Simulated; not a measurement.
The relaxed structure here is a generated cell of GeRh: the first start was made by placing the elements on the sites of a structure type, and the end was not matched to a known phase here, so it may be hypothetical.

One stationary structure of GeRh. These are r2SCAN (plane waves to 500 eV, PAW, scalar-relativistic) values and carry that method's errors.

```xyz
8
Lattice="3.8421 0.0000 0.0000 -1.9210 3.3273 0.0000 0.0000 0.0000 9.6786" Properties=species:S:1:pos:R:3 pbc="T T T"
Rh     0.0000     2.2182     1.0255
Rh     1.9210     1.1091     5.8648
Rh     1.9210     1.1091     8.6530
Rh     0.0000     2.2182     3.8138
Ge     0.0000     0.0000     0.0000
Ge     0.0000     0.0000     4.8393
Ge     0.0000     2.2182     7.2589
Ge     1.9210     1.1091     2.4196
```

Question: Determine the symmetry and give the standard cell with its independent sites.

Answer: Space group P6₃/mmc (No. 194); a = b = 3.842 Å, c = 9.679 Å, α = β = 90.00°, γ = 120.00°

```csv
atom,site,symmetry,x,y,z
Rh,4f,3m.,0.3333,0.6667,0.1060
Ge,2a,-3m.,0.0000,0.0000,0.0000
Ge,2d,-6m2,0.6667,0.3333,0.2500
```

Question: Give the shortest distances between elements (the closest pairs, up to four, under 3.6 Å).

Answer: Ge–Rh 2.44 Å; Rh–Rh 2.79 Å; Ge–Ge 3.28 Å.

The volume per atom is 15.47 Å³ and the band gap is no gap (metallic). The density of states at the Fermi level is about 0.28 states/eV/atom (0.05 eV Fermi–Dirac broadening, 14×14×5 k-mesh).

No spin polarisation in the result.

The run could not lose the symmetry of its start: the end is stationary, and may be a saddle point rather than a minimum.
